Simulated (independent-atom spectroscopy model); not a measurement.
Calculated for a thin film: kinematic factor at the mean atomic weight, Rutherford cross section in the laboratory frame with L'Ecuyer screening, area = atoms × cross section. Energy loss, isotope splitting and nuclear resonances are left out, resolution is ideal, and atoms about as light as the ion give no peak. Conditions: 2 MeV ⁴He ions, scattering angle 170°.

Q: Which composition gives this spectrum?

| energy (keV) | relative intensity |
| --- | --- |
| 427 | 0.72 |
| 1034 | 2.6 |
| 1525 | 100.0 |

In this model the signal per atom, relative to the largest, is 0.0242 for the peak at 427, 0.176 for the peak at 1034, 1.00 for the peak at 1525.

A. MgNi₃B₂
B. Mg₂Ni₇B₂
C. Mg₃Ni₂₀B₆
D. MgNi₃B

A: C. Assignments: 427 B, 1034 Mg, 1525 Ni. Intensity over signal per atom gives B 0.72/0.0242 ≈ 30, Mg 2.6/0.176 ≈ 15, Ni 100.0/1.00 ≈ 100, in the ratio 6 : 3 : 20.
